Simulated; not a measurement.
## Structure search: one RbSbO₃ candidate

These are results of an electronic-structure code, DFT PBE, scalar-relativistic, plane waves, PAW, not measurements. Cutoff 420 eV, Gaussian smearing, Γ-centred meshes. Cell and atoms relax first on a coarse mesh and then on a converged one. In between, the cell is made exact in the group found at 0.06 Å. The steps can't lower the symmetry of their start. No spin polarisation.

The guess for RbSbO₃ was made by a generator: random cell by space group and Wyckoff sites (P4/mmm, No. 123). The dimensions are guesses.

```
CELL_PARAMETERS angstrom
3.61803 0.00000 0.00000
0.00000 3.61803 0.00000
0.00000 0.00000 7.53792
ATOMIC_POSITIONS crystal
Rb 0.00000 0.00000 0.50000
Sb 0.50000 0.50000 0.00000
O 0.50000 0.50000 0.65779
O 0.50000 0.50000 0.34221
O 0.00000 0.00000 0.00000
```

Energies over the elements count from the elements' standard structures at the same level (O₂ as a molecule), with no fitted energy shifts.

Problem. Describe the relaxed structure.

Solution. The symmetry stays P4/mmm (No. 123). The volume per atom shrinks by 20.5 %, from 19.7 to 15.7 Å³. The shortest distance goes from 2.38 Å (O–O) to 1.84 Å (Sb–O). The energy falls by about 0.87 eV/atom (the start's value is from the coarse mesh). Conventional cell: a = 3.354 Å, c = 6.971 Å. Rb has 8 O at 2.88 Å, 4 Rb at 3.35 Å and 2 O at 3.49 Å; around Sb lie 2 O at 1.84 Å and 4 O at 2.37 Å; around O on a site of symmetry 4mm lie 1 Sb at 1.84 Å and 4 Rb at 2.88 Å; O on a site of symmetry 4/mmm is surrounded by 4 Sb at 2.37 Å, 8 O at 3.00 Å, 4 O at 3.35 Å and 2 Rb at 3.49 Å.

```
Rb Sb O
1.0
     3.35384    0.00000    0.00000
     0.00000    3.35384    0.00000
     0.00000    0.00000    6.97053
Rb Sb O
1 1 3
Direct
  0.00000 0.00000 0.50000
  0.50000 0.50000 0.00000
  0.50000 0.50000 0.73568
  0.50000 0.50000 0.26432
  0.00000 0.00000 0.00000
```

Problem. How does it come out in energy, and is it a metal?

Solution. The energy over the elements is −1.112 eV/atom and the gap on the 8×8×4 mesh of the 5-atom cell is 0.90 eV.

The last run used Gaussian smearing of 0.02 eV. Spin–orbit coupling, which can matter for Sb, is left out. Kohn–Sham gaps at this level usually fall short of measured ones. The missing spin–orbit coupling can work the other way here. Symmetry constrained the relaxation, so the result can be a saddle point. Another cell of RbSbO3 relaxed alike, in P4mm, lies 256 meV/atom lower, so this cell isn't the stable form at this level.

Wall time of the runs with 5 atoms in the input, where recorded: PBE single point, 2.8 s; PBE cell relaxation (4 runs), 5.9 to 87 s each. They ran on one thread of AMD EPYC 7R32 (Zen 2). Launch command: `dft run input.yaml --threads 1 --pin off --max-ram 2560MiB --backend cpu --events-out ev --progress --plain --runs-dir out`. Each time covers all that its run computed. The hosts were shared, so the times are rough. The program was a development build.
